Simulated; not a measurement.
Space group P6₃/mmc (No. 194); a = b = 2.9045 Å, c = 13.3581 Å, α = β = 90.00°, γ = 120.00°

| atom | site | symmetry | x | y | z |
|---|---|---|---|---|---|
| Al | 2d | -6m2 | 0.6667 | 0.3333 | 0.2500 |
| Ru | 4f | 3m. | 0.3333 | 0.6667 | 0.0950 |
| C | 2a | -3m. | 0.0000 | 0.0000 | 0.0000 |

### Question
Describe the stacking of atomic layers parallel to (110) and the surface mesh of an ideal cut.

### Answer
Surface mesh 5.031 Å × 13.358 Å, angle 90.0°, area 67.20 Å². The stacking repeats (up to a lateral shift) every 1.452 Å. Layers (atoms within 0.1 Å grouped), per mesh:

```
layer  height (Å)       atoms  gap to next (Å)
-----  ----------  ----------  ---------------
1            0.00  Al2 Ru4 C2             1.45
```

The structure was relaxed: PBE, not spin-polarised, no dispersion term. The cell is a decorated prototype, which may or may not be a known phase. Analysis: spglib and pymatgen, 0.01 Å.
